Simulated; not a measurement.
An input:

Input:
```yaml
crystal:
  lattice:
    - [7.1036303308, 0.0, 0.0]
    - [0.0, 3.914593127, 0.0]
    - [0.0, 0.0, 5.4099120175]
  atoms:
    - { symbol: Zr, position: [0.176930788, 0.25, 0.6311937182] }
    - { symbol: Zr, position: [0.823069212, 0.75, 0.3688062818] }
    - { symbol: Zr, position: [0.323069212, 0.75, 0.1311937182] }
    - { symbol: Zr, position: [0.676930788, 0.25, 0.8688062818] }
    - { symbol: Ge, position: [0.0478704728, 0.25, 0.1525508736] }
    - { symbol: Ge, position: [0.9521295272, 0.75, 0.8474491264] }
    - { symbol: Ge, position: [0.4521295272, 0.75, 0.6525508736] }
    - { symbol: Ge, position: [0.5478704728, 0.25, 0.3474491264] }
kpoints:
  mp_grid: { grid: [6, 11, 8] }
hamiltonian:
  xc: r2scan
  pseudopotentials: { paw: { folder: ./paw }, kind: paw }
scf:
  occupations: { method: gaussian, width: 0.05 }
relax:
  f_tol: 0.01
  max_steps: 60
  cell: { stress_tol: 0.015 }
output: { eigenvalues: true }
```

Q: How many symmetry operations and irreducible k-points will the run report?

A: 8 operations, 120 of 528 k-points.

Q: With a cutoff of 500 eV, how many plane waves at Γ?

A: 3797.

It took about 12 core-minutes (a rough figure) on shared server cores.

Space group Pnma. The workflow started from a Materials Project entry (that database holds measured and hypothetical structures alike); the Crystallography Open Database copy checked does not list it. Whether it is the stable phase at ambient conditions was not checked. The cell was relaxed with r²SCAN under the symmetry of its start; its stability against distortions is not shown here. The run is not spin-polarised.

Potentials: the earlier of the program's two PAW sets. The files were generated under PBE; for other functionals the program regenerates the frozen cores, and for LDA and PBEsol the local potential too.

The program is a plane-wave DFT code.
